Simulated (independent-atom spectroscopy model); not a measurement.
## X-ray reflectivity of WS₂ / SiC

Simulated: specular X-ray reflectivity by Parratt recursion with Névot-Croce roughness and Henke factors; no beam divergence or background; θ is the grazing angle of incidence, not 2θ. Photon energy 6930.3 eV; layers from the top.

```
layer  density (g/cm³)  thickness (nm)  roughness of its top (nm)
  WS₂             7.04            6.52                       0.91
  SiC             3.21       substrate                       0.38
```

| θ (°) | log₁₀ R |
| --- | --- |
| 0.1 | -0.02 |
| 0.15 | -0.03 |
| 0.2 | -0.05 |
| 0.25 | -0.07 |
| 0.3 | -0.12 |
| 0.35 | -0.38 |
| 0.4 | -0.57 |
| 0.45 | -0.76 |
| 0.5 | -0.96 |
| 0.55 | -1.18 |
| 0.6 | -1.42 |
| 0.65 | -1.69 |
| 0.7 | -2.00 |
| 0.75 | -2.36 |
| 0.8 | -2.79 |
| 0.85 | -3.33 |
| 0.9 | -3.77 |
| 0.95 | -3.59 |
| 1 | -3.36 |
| 1.05 | -3.23 |
| 1.1 | -3.18 |
| 1.15 | -3.18 |
| 1.2 | -3.24 |
| 1.25 | -3.33 |
| 1.3 | -3.45 |
| 1.35 | -3.62 |
| 1.4 | -3.83 |
| 1.45 | -4.08 |
| 1.5 | -4.41 |
| 1.55 | -4.81 |
| 1.6 | -5.24 |
| 1.65 | -5.31 |
| 1.7 | -5.07 |
| 1.75 | -4.87 |
| 1.8 | -4.76 |
| 1.85 | -4.71 |
| 1.9 | -4.71 |
| 1.95 | -4.74 |
| 2 | -4.80 |
| 2.05 | -4.89 |

The reflectivity stays below one half from 0.35° on. Away from its ends the grid shows 2 minima deeper than 0.02 in log₁₀ R, and log₁₀ R is -4.9 at 2.05°.
